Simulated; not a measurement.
Values for one crystal, relaxed and computed with an electronic-structure code at the LDA level (PAW); other levels are named.

```yaml
volume_per_atom: 10.10 Å³
electronic_character: metallic (no gap)
Bulk modulus (Birch–Murnaghan fit): 405 GPa
Elastic constants (relaxed ions, GPa): C11 = 842, C12 = 187, C44 = 126
Pressure derivative B′: 4.3
zone_centre_stability: no imaginary mode at Γ
mechanical_stability: stable (all eigenvalues of C positive)
```

### Question
Pick the material that matches.
A. VN, rock salt
B. YN, rock salt
C. WC, rock salt
D. P2W, Cmc2_1 (P on 4a, P on 4a, W on 4a)

### Answer
C, WC, rock salt

Space group Fm-3m (rock salt). The first step of the workflow began from a Materials Project structure, measured or hypothetical; the Crystallography Open Database copy checked does not list it. It is not the phase usual at ambient conditions (space group No. 187). Symmetry was held in the LDA relaxation. The run is not spin-polarised. Its formation energy is positive at this level, so the cell may be metastable or incomplete. As this level gives no gap, shear constants depend on the k-mesh and smearing (Fermi–Dirac, 0.1 eV here). Scalar-relativistic: spin–orbit coupling is off unless named, which matters more the heavier the elements.

Potentials: the earlier of the program's two PAW sets. The files were generated under PBE; for other functionals the program regenerates the frozen cores, and for LDA and PBEsol the local potential too.
